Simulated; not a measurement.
Ta$_{2}$F$_{2}$N:
```yaml
crystal:
  lattice:
    - [2.87016, 0.00000, 0.00000]
    - [-1.43508, 2.48563, 0.00000]
    - [0.00000, 0.00000, 38.00000]
  atoms:
    - { symbol: F, position: [0.33333, 0.66667, 0.42103] }
    - { symbol: Ta, position: [0.66667, 0.33333, 0.46134] }
    - { symbol: N, position: [0.00000, 0.00000, 0.50000] }
    - { symbol: Ta, position: [0.33333, 0.66667, 0.53866] }
    - { symbol: F, position: [0.66667, 0.33333, 0.57897] }
```
The layer is periodic in x and y and isolated along z.

Relaxed with PBE. Special points in fractions of this cell's reciprocal vectors: Γ (0.000, 0.000, 0.000); M (0.500, 0.000, 0.000); K (0.333, 0.333, 0.000).

List the band energies nearest the Fermi level at these points for PBE with spin–orbit coupling in a plane-wave PAW code.

In eV from the Fermi level; about four levels below and three above (degenerate sets whole), none deeper than 8.9 eV; points with the same levels are listed once.

```csv
k,below,above
Γ,-0.38 -0.38 -0.12 -0.12,0.93 0.93 1.23 1.23
M,-4.15 -4.15 -1.80 -1.80,2.51 2.51 2.98 2.98
K,-6.20 -6.20 -0.58 -0.58,0.15 0.15 0.34 0.34
```

Space group P-3m1 (M2XT2 MXene (fcc sites)-type). The layer was typed in or built on a layer type; whether it exists free-standing was not checked. Symmetry was held in the PBE relaxation; its stability against distortions is not shown here. The workflow began spin-polarised and lost its moments.

Potentials: the later of the program's two PAW sets.
